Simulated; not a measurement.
Task: InPd (CsCl type, Pm-3m) is relaxed with DFT-LDA with PAW potentials. What lattice parameters of the conventional cell result?

Result: a = 3.215 Å.

Symmetry was held in the LDA relaxation; of distortions, only those at the zone centre were tested. The run is not spin-polarised.

Potentials: the later of the program's two PAW sets.
